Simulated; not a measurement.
An unnamed-code run. Input:

Unnamed-code input:
```yaml
crystal:
  lattice:
    - [11.0435755463, 0.0, 0.0]
    - [-5.5217877732, 9.5640169717, 0.0]
    - [0.0, 0.0, 4.0087789964]
  atoms:
    - { symbol: Dy, position: [0.3333333333, 0.6666666667, 0.75] }
    - { symbol: Dy, position: [0.6666666667, 0.3333333333, 0.25] }
    - { symbol: I, position: [0.2125553226, 0.4251106452, 0.25] }
    - { symbol: I, position: [0.7874446774, 0.5748893548, 0.75] }
    - { symbol: I, position: [0.7874446774, 0.2125553226, 0.75] }
    - { symbol: I, position: [0.2125553226, 0.7874446774, 0.25] }
    - { symbol: I, position: [0.5748893548, 0.7874446774, 0.25] }
    - { symbol: I, position: [0.4251106452, 0.2125553226, 0.75] }
kpoints:
  mp_grid: { grid: [3, 3, 7] }
hamiltonian:
  xc: r2scan
  pseudopotentials: { kind: paw }
magnetization: { spin_polarized: true }
scf:
  occupations: { method: gaussian, width: 0.02 }
relax:
  f_tol: 0.01
  max_steps: 60
  cell: { stress_tol: 0.004 }
output: { eigenvalues: true, populations: true }
```

Output (shortened):

```
Relaxation: its limit of steps is 60 (relax.max_steps)
Dy: projections on atomic orbitals take those of the free atom [Kr 4d10] 4f10 5s2 5p6 5d0 6s2, of charge +0.00 (hamiltonian.pseudopotentials.projection_atoms) …
Pseudopotentials: kind: paw
Pseudopotential: Dy, paw, valence charge 20
Pseudopotential: I, paw, valence charge 17
Functional definition: r2SCAN
Crystal: 8 atoms, lattice volume = 423.411 Å³
Basis set: ecut = 500 eV, 10761 PW (Γ), exchange–correlation on 324×324×120 points (64 copies of the dense FFT grid, shifted against one another)
Bands: 92, of which v1, the nominal top of the filled ones, is band 71 counted from 1 (70 counted from 0)
Symmetry: 24 space group operations
Space group: P63/mmc (ITA 194), of the structure as read, at distance tolerance 7.5e-5 Å
k-points: 12 of 63
PAW frozen core: Dy, regenerated for the run's functional
PAW frozen core: I, regenerated for the run's functional
Initial density: superposition of atomic densities (chi_scale 0.1, normalization cell, long waves kept (reshape's long-wave potential 0.25 eV rms))
Initial wavefunctions: pseudopotential atomic-orbital guess
Eigensolver: davidson
Functional: x = r2scan, c = r2scan; τ floored in thin density (d = 2e-4 eV/Å³)
Mixer restart at iter 1: flushing history
all-band conjugate gradients solve this SCF's bands
Mixer restart at iter 13: flushing history
Mixer restart at iter 20: flushing history
SCF 1 converged in 27 iterations: F = -66416.689161 eV  dr2 = 5.96e-9
relax step   1: F+E_penalty+E_count = -66416.68916054 eV  Δ(F+E_penalty+E_count) = +0.000e0 eV  max|allowed force component| = 7.995e-3 eV/Å  Δτ_max = 0.0000 Å  P = -0.010 GPa  Ω = 423.411 Å³  (27 SCF iters, dr2 threshold 1.00e-7 eV, accepted)
density extrapolation: transplant  |δρ|_rms = 8.965e-2 e/Å³  SAD shift = 4.617e-3 e/Å³
Crystal: 8 atoms, lattice volume = 424.115 Å³
Initial density: handed on by an earlier stage of this run
Initial wavefunctions: those handed on with the density
spin=Collinear: Resta preconditioning applied to the charge; magnetization (m = ρ↑ − ρ↓) channel mixes plain (no charge-response kernel on spin).
SCF 2 converged in 11 iterations: F = -66416.689151 eV  dr2 = 5.32e-10
relax step   2: F+E_penalty+E_count = -66416.68915070 eV  Δ(F+E_penalty+E_count) = +9.841e-6 eV  max|allowed force component| = 5.511e-3 eV/Å  Δτ_max = 0.0037 Å  P = +0.014 GPa  Ω = 424.115 Å³  energy of the carried Pulay correction = -7.984e-5 eV  (11 SCF …
density extrapolation: transplant  |δρ|_rms = 8.959e-2 e/Å³  SAD shift = 1.154e-3 e/Å³
Crystal: 8 atoms, lattice volume = 424.485 Å³
spin=Collinear: Resta preconditioning applied to the charge; magnetization (m = ρ↑ − ρ↓) channel mixes plain (no charge-response kernel on spin).
SCF 3 converged in 9 iterations: F = -66416.689161 eV  dr2 = 4.56e-10
relax step   3: F+E_penalty+E_count = -66416.68916073 eV  Δ(F+E_penalty+E_count) = -1.003e-5 eV  max|allowed force component| = 3.228e-3 eV/Å  Δτ_max = 0.0008 Å  P = +0.014 GPa  Ω = 424.485 Å³  energy of the carried Pulay correction = -1.206e-4 eV  (9 SCF …
density extrapolation: transplant  |δρ|_rms = 8.955e-2 e/Å³  SAD shift = 2.509e-3 e/Å³
Crystal: 8 atoms, lattice volume = 425.368 Å³
spin=Collinear: Resta preconditioning applied to the charge; magnetization (m = ρ↑ − ρ↓) channel mixes plain (no charge-response kernel on spin).
SCF 4 converged in 11 iterations: F = -66416.689097 eV  dr2 = 2.35e-10
relax step   4: F+E_penalty+E_count = -66416.68909709 eV  Δ(F+E_penalty+E_count) = +6.364e-5 eV  max|allowed force component| = 4.970e-5 eV/Å  Δτ_max = 0.0018 Å  P = +0.002 GPa  Ω = 425.368 Å³  energy of the carried Pulay correction = -2.202e-4 eV  (11 SCF …
density extrapolation: transplant  |δρ|_rms = 8.946e-2 e/Å³  SAD shift = 1.355e-3 e/Å³
Crystal: 8 atoms, lattice volume = 425.758 Å³
Basis set: ecut = 500 eV, 10773 PW (Γ), exchange–correlation on 324×324×120 points (64 copies of the dense FFT grid, shifted against one another)
spin=Collinear: Resta preconditioning applied to the charge; magnetization (m = ρ↑ − ρ↓) channel mixes plain (no charge-response kernel on spin).
SCF 5 converged in 15 iterations: F = -66416.689057 eV  dr2 = 5.81e-14
relax step   5: F+E_penalty+E_count = -66416.68905671 eV  Δ(F+E_penalty+E_count) = +4.038e-5 eV  max|allowed force component| = 4.437e-6 eV/Å  Δτ_max = 0.0010 Å  P = +0.000 GPa  Ω = 425.758 Å³  energy of the carried Pulay correction = -2.640e-4 eV  (15 SCF iters, accepted)
Crystal: 8 atoms, lattice volume = 425.758 Å³
Initial wavefunctions: pseudopotential atomic-orbital guess (no wavefunctions were taken with the density)
spin=Collinear: Resta preconditioning applied to the charge; magnetization (m = ρ↑ − ρ↓) channel mixes plain (no charge-response kernel on spin).
the search or the solves at the SCF's close seem to have found levels that the self-consistency loop had missed (the run counts 1) …
SCF 6 converged in 15 iterations: F = -66416.689308 eV  dr2 = 7.65e-14
relax step   6: F+E_penalty+E_count = -66416.68930823 eV  Δ(F+E_penalty+E_count) = -2.515e-4 eV  max|allowed force component| = 3.277e-6 eV/Å  Δτ_max = 0.0000 Å  P = +0.000 GPa  Ω = 425.758 Å³  stress off target by 5.50e-4 GPa  SCF on the basis re-selected at …
the relaxation's final electronic state is not compared with the one that a single-point calculation of its input finds at the relaxed geometry …
SCF converged after 15 iterations
Stability not checked (another_mixer)
Magnetization: 10.0000 μB (76.0000 up, 66.0000 down)
Absolute magnetization: 10.0689 μB (∫|ρ↑−ρ↓|, with the PAW one-centre terms)
Spin contamination: 0.0205 ħ² per cell (⟨S²⟩ above its minimum at these occupations)
Per-site moments (μB) at R_I (Å): [(4.921927092289248, 1.2612947299684696), (4.921927092289251, 1.2612947299684691), (0.008374300106815278, 1.2612947299684698), (0.008374300106816978, 1.2612947299684703), (0.008374300106814862, 1.2612947299684691), …
Free energy (F): -66416.689308 eV
Harris-Foulkes:  -66416.689308 eV  (|F-HF|=2.91e-11)
Internal energy: -66416.689308 eV  (E = F + TS)
E sigma→0 (E₀):  -66416.689308 eV
Fermi energy:    2.823778 eV
--- Per-component energies (eV) ---
  E_band       = -3037.401266
  E_kinetic    = 1868.468131
  E_local      = -27870.160132  (includes V_loc(G=0)·N_el)
  E_nonlocal   = 974.859352
  E_hartree    = 13215.645911
  E_xc         = -1080.879403
  E_vxc        = -1309.977349  (∫ρ·V_xc dr)
  E_paw        = -42872.932357  (= ΣΔE_a)
  E_vpaw       = -3209.146200  (= ΣTr[D̂ρ^β])
  E_aug_tail   = -0.000193  (compensation charges beyond the density's cutoff)
  E_vtau       = 77.263306  (kinetic-family band-sum trace: ∫τ·v_τ [+ j·A + Jᵃ·Aᵃ] dr)
  E_ewald      = -10653.101796
  E_core_change = 1.411179  (= ΣΔE_core)
  E_smearing   =  0.000000  (= −TS)
  E_closure    = 0.000000  (closes the sum)
  Σ components = -66416.689308   (vs F -66416.689308, Δ=0.00e0)
--- Forces (eV/Å), atoms counted from 1 ---
  atom   1  Dy     0.00000000     0.00000000     0.00000000
  atom   2  Dy     0.00000000     0.00000000     0.00000000
  atom   3  I      0.00000000     0.00000328     0.00000000
  atom   4  I      0.00000000    -0.00000328     0.00000000
  atom   5  I     -0.00000284     0.00000164     0.00000000
  atom   6  I      0.00000284    -0.00000164     0.00000000
  atom   7  I     -0.00000284    -0.00000164     0.00000000
  atom   8  I      0.00000284     0.00000164     0.00000000
  max |Σ_I F_I| component: 1.08e-19 eV/Å
--- Stress (GPa, compression-positive) ---
        0.000550       0.000000       0.000000
        0.000000       0.000550       0.000000
        0.000000       0.000000       0.000265
  P = ⅓ Tr σ = 0.0005 GPa (0.005 kbar)
  The stress holds the Pulay correction. Without it, at fixed plane waves, as pw.x and ABINIT print it: P = -0.0179 GPa
  The stress includes an estimate of the error left by incomplete SCF convergence (largest component 0.0000 GPa).
--- Band table (eV; the first three rows and the last of 24) ---
  k-point 0 ↑: bands = ["-46.4330", "-46.4329", "-42.0149", "-42.0148", "-42.0145", "-42.0145", "-42.0144", "-42.0144", "-42.0076", "-42.0076", "-42.0069", "-42.0069", "-42.0069", "-42.0069", "-41.9648", "-41.9648", "-41.9647", "-41.9647", "-41.9640", …
  k-point 1 ↑: bands = ["-46.4324", "-46.4324", "-42.0147", "-42.0147", "-42.0146", "-42.0146", "-42.0145", "-42.0145", "-42.0074", "-42.0074", "-42.0067", "-42.0067", "-42.0067", "-42.0067", "-41.9648", "-41.9648", "-41.9647", "-41.9647", "-41.9639", …
  k-point 2 ↑: bands = ["-46.4310", "-46.4310", "-42.0147", "-42.0147", "-42.0147", "-42.0147", "-42.0144", "-42.0144", "-42.0069", "-42.0069", "-42.0062", "-42.0062", "-42.0062", "-42.0062", "-41.9647", "-41.9647", "-41.9647", "-41.9647", "-41.9639", …
  k-point 11 ↓: bands = ["-43.7687", "-43.7687", "-42.0151", "-42.0151", "-42.0151", "-42.0150", "-42.0128", "-42.0128", "-42.0074", "-42.0074", "-42.0066", "-42.0066", "-42.0066", "-42.0066", "-41.9624", "-41.9624", "-41.9624", "-41.9624", "-41.9616", …
  band table: 92 of 92 bands, residual norms ≤ 1.0e-3 eV
--- Relaxed structure (5 steps of the walk, 5 accepted, 1 SCFs on fresh bases) ---
  F+E_penalty+E_count = -66416.68930823 eV   max|allowed force component| = 3.277e-6 eV/Å   (the final SCF, on the basis selected at the relaxed cell)
to start a new deck from the relaxed geometry:
  cell:  # Å, volume = 425.7581 Å³
    - [11.076056645271974, 2.895232221918771e-11, -5.303846111284196e-19]
    - [-5.53802832266106, 9.592146428546501, 2.651923055654105e-19]
    - [-1.9252774431544306e-19, 0.0, 4.007393286492979]
  atoms:
    - { symbol: Dy, position: [0.33333333333333326, 0.6666666666666666, 0.75] }
    - { symbol: Dy, position: [0.6666666666666667, 0.3333333333333333, 0.25] }
    - { symbol: I, position: [0.21293888715158993, 0.4258777743031799, 0.25] }
    - { symbol: I, position: [0.7870611128484098, 0.5741222256968201, 0.75] }
    - { symbol: I, position: [0.78706111284841, 0.21293888715159, 0.75] }
    - { symbol: I, position: [0.21293888715158987, 0.78706111284841, 0.25] }
    - { symbol: I, position: [0.5741222256968199, 0.7870611128484098, 0.25] }
    - { symbol: I, position: [0.42587777430317997, 0.21293888715158996, 0.75] }
--- Löwdin populations: 8 sites ---
  site symbol       q [e]    m [muB]
     0     Dy     19.5700     4.8672
     1     Dy     19.5700     4.8672
     2      I     17.0790     0.0271
     3      I     17.0790     0.0271
     4      I     17.0790     0.0271
     5      I     17.0790     0.0271
     6      I     17.0790     0.0271
     7      I     17.0790     0.0271
  spilling = 0.002720 (of n_electrons = 142.000000)
```

Cost: roughly 12 core-minutes on shared cores.

Space group P6_3/mmc. The first step of the workflow began from a Materials Project structure, measured or hypothetical; the Crystallography Open Database copy checked does not list it. Whether it is the stable phase at ambient conditions was not checked. The cell was relaxed with r²SCAN under the symmetry of its start; whether a distortion lowers the energy is not shown. The run shown started spin-polarised, from site moments left out of the input above, and ended ferromagnetic; the last run of the workflow is ferromagnetic, chosen from 2 collinear starts compared on coarse meshes (ties went to the first, and starts can fall back to one state), not a proven ground state. The 4f shell is in the valence, and the state reached may lie above the lowest one. No Hubbard U is applied. A crystal of weakly bound chains computed without a dispersion correction: the cell and the soft elastic constants depend strongly on that. Scalar-relativistic: spin–orbit coupling is off unless named, which matters more the heavier the elements.

Potentials: the later of the program's two PAW sets.

The unnamed code is a plane-wave DFT program.
